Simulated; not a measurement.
K₃GaF₆:
```
CELL_PARAMETERS angstrom
      0.00000     4.34795     4.34795
      4.34795     0.00000     4.34795
      4.34795     4.34795     0.00000
ATOMIC_POSITIONS crystal
  K  0.25000 0.25000 0.25000
  K  0.75000 0.75000 0.75000
  K  0.50000 0.50000 0.50000
  Ga 0.00000 0.00000 0.00000
  F  0.78277 0.21723 0.21723
  F  0.21723 0.78277 0.78277
  F  0.21723 0.78277 0.21723
  F  0.78277 0.21723 0.78277
  F  0.21723 0.21723 0.78277
  F  0.78277 0.78277 0.21723
```

Relaxed with r²SCAN.

Problem. Give charges and volumes of the independent atoms from Bader basins, DFT-r²SCAN with PAW potentials.

Solution. 

| atom | Bader charge (e) | Bader volume (Å³) |
|---|---|---|
| K1 | +0.92 | 21.6 |
| K3 | +0.88 | 16.9 |
| Ga4 | +2.19 | 6.3 |
| F5 | -0.82 | 16.3 |

Space group Fm-3m. The workflow started from a Materials Project entry (that database holds measured and hypothetical structures alike); the Crystallography Open Database files this formula in space group No. 225, but the cells were not matched. Whether it is the stable phase at ambient conditions was not checked. The r²SCAN relaxation kept the symmetry of its start; its stability against distortions is not shown here.

Potentials: the later of the program's two PAW sets.
